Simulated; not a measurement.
**Data sheet: SnSe (DFT)**

SnSe:
```cif
data_Se4Sn4
_chemical_formula_sum 'Se4 Sn4'
_space_group_name_H-M_alt 'F-43m'
_space_group_IT_number 216
_space_group_name_Hall 'F -4 2 3'
_cell_length_a 6.72763
_cell_length_b 6.72763
_cell_length_c 6.72763
_cell_angle_alpha 90.000
_cell_angle_beta 90.000
_cell_angle_gamma 90.000
loop_
_atom_site_label
_atom_site_type_symbol
_atom_site_symmetry_multiplicity
_atom_site_Wyckoff_symbol
_atom_site_fract_x
_atom_site_fract_y
_atom_site_fract_z
_atom_site_occupancy
Se1 Se 4 d 0.75000 0.75000 0.75000 1
Sn1 Sn 4 a 0.00000 0.00000 0.00000 1
```
(The calculation used a cell of 2 atoms; values per cell refer to that cell.)

Space group F-43m (No. 216), zinc blende; conventional cell a = b = c = 6.7276 Å, α = β = γ = 90.00°.

Method: r²SCAN in a plane-wave PAW code. Structure relaxed to zero pressure with the same functional. Other levels are named where they apply.

**Cell and energy**

```json
{
 "volume_per_atom": "38.06 Å³",
 "density": "4.31 g/cm³",
 "Formation energy from the elements (no fitted shifts)": "-0.12 eV/atom"
}
```

**Electronic structure**

```json
{
  "electronic_character": "no gap, with almost no states at the Fermi level (zero-gap or semimetallic)",
  "Density of states at the Fermi level": "0.01 states/eV per atom (mean over ±0.08 eV)",
  "HSE06 gap on the r²SCAN cell": "0.30 eV (a hybrid on a coarse mesh can open a false gap in a semimetal)",
  "Gap with spin–orbit coupling": "none (metallic)"
}
```

**Mechanics**

```json
{
  "Bulk modulus (Birch–Murnaghan fit)": "33.1 GPa",
  "Pressure derivative B′": "3.3",
  "Elastic constants (relaxed ions, GPa)": "C11 = 30.6, C12 = 33.4, C44 = -14.7",
  "mechanical_stability": "unstable (C has a negative eigenvalue)"
}
```

**Charges**

```json
{
 "bader_charges": "Se -0.89, Sn +0.89 e"
}
```

The start of the workflow was typed in or built on a structure type; neither database checked (COD, Materials Project) lists it. It is not the phase usual at ambient conditions (space group No. 62). The cell was relaxed with r²SCAN under the symmetry of its start. A small band overlap can be real or an error of a semilocal functional. As this level gives no gap, shear constants depend on the k-mesh and smearing (Fermi–Dirac, 0.1 eV here). The references are the lowest solids computed at this level, not always the standard phases. Spin–orbit coupling is left out wherever it is not named.

Potentials: the later of the program's two PAW sets.
